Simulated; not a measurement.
KNbO₃:
```yaml
crystal:
  lattice:
    - [2.86843, 1.65609, 2.35474]
    - [-2.86843, 1.65609, 2.35474]
    - [0.00000, -3.31218, 2.35474]
  atoms:
    - { symbol: K, position: [0.98756, 0.98756, 0.98756] }
    - { symbol: Nb, position: [0.50090, 0.50090, 0.50090] }
    - { symbol: O, position: [0.96460, 0.47021, 0.47021] }
    - { symbol: O, position: [0.47021, 0.96460, 0.47021] }
    - { symbol: O, position: [0.47021, 0.47021, 0.96460] }
```

Tensor components refer to the Cartesian frame of this cell.

**Question.** Give the high-frequency dielectric tensor and the Born effective charge tensors of the independent atoms from DFPT, plane-wave PAW PBE.

**Answer.** 
ε∞:
```
5.29  0.00  0.00
0.00  5.29  0.00
0.00  0.00  4.73
```
Z* of atom 1 (K), rows: field, columns: displacement, in e:
```
1.18  0.00  0.00
0.00  1.18  0.00
0.00  0.00  1.15
```
Z* of atom 2 (Nb), rows: field, columns: displacement, in e:
```
7.87  0.00  0.00
0.00  7.87  0.00
0.00  0.00  6.47
```
Z* of atom 3 (O), rows: field, columns: displacement, in e:
```
-3.83  -1.40  -1.74
-1.40  -2.21  -1.01
-1.53  -0.89  -2.54
```

Static charges for comparison (Bader): K1 +0.83, Nb2 +2.70, O3 -1.18 e. Born charges measure polarisation by displacement and can exceed these by far.

Space group R3m. This is a known low-temperature phase of the composition, computed here at zero pressure and temperature. The PBE relaxation kept the symmetry of its start; whether a distortion lowers the energy is not shown. The run is not spin-polarised. Spin–orbit coupling is left out wherever it is not named.

Potentials: the later of the program's two PAW sets.
